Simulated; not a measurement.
ZnHgSe$_{2}$:
```
ZnHgSe2
1.0
    2.04904     1.18301     6.75971
   -2.04904     1.18301     6.75971
    0.00000    -2.36602     6.75971
Zn Hg Se
1 1 2
Direct
  0.49879   0.49879   0.49879
  0.00304   0.00304   0.00304
  0.13093   0.13093   0.13093
  0.61726   0.61726   0.61726
```

Relaxed with LDA. Special points in fractions of this cell's reciprocal vectors: Γ (0.000, 0.000, 0.000); T (0.500, 0.500, 0.500); H2 (0.813, 0.187, 0.500); H0 (0.500, -0.187, 0.187); L (0.500, 0.000, 0.000); S0 (0.344, -0.344, 0.000); S2 (0.656, 0.000, 0.344); F (0.500, 0.000, 0.500).

Question: List the band energies nearest the Fermi level at these points for the unnamed program at the LDA level (PAW).

Answer: In eV from the Fermi level; about four levels below and three above (degenerate sets whole), none deeper than 8.9 eV; points with the same levels are listed once.

```json
[
 {"k": "Γ", "below": "-0.42 -0.29 -0.03 -0.03", "above": "1.70 5.20 5.20"},
 {"k": "T", "below": "-1.26 -1.26 -0.30 -0.30", "above": "1.40 1.80 4.74"},
 {"k": "H2", "below": "-3.54 -2.87 -2.04 -1.89", "above": "2.66 3.58 4.85"},
 {"k": "L", "below": "-2.92 -2.78 -2.33 -1.47", "above": "2.69 3.12 4.43"},
 {"k": "S0", "below": "-3.62 -2.84 -2.12 -1.88", "above": "2.69 3.84 4.71"},
 {"k": "F", "below": "-2.71 -2.56 -1.27 -0.96", "above": "1.23 2.55 2.79"}
]
```

Space group R3m. The first step of the workflow began from a Materials Project structure, measured or hypothetical; the Crystallography Open Database copy checked does not list it. Whether it is the stable phase at ambient conditions was not checked. Symmetry was held in the LDA relaxation; whether a distortion lowers the energy is not shown. The Fermi level of a semimetal is unsure by some 0.05 eV on such meshes. Spin–orbit coupling is left out wherever it is not named.

Potentials: the later of the program's two PAW sets.
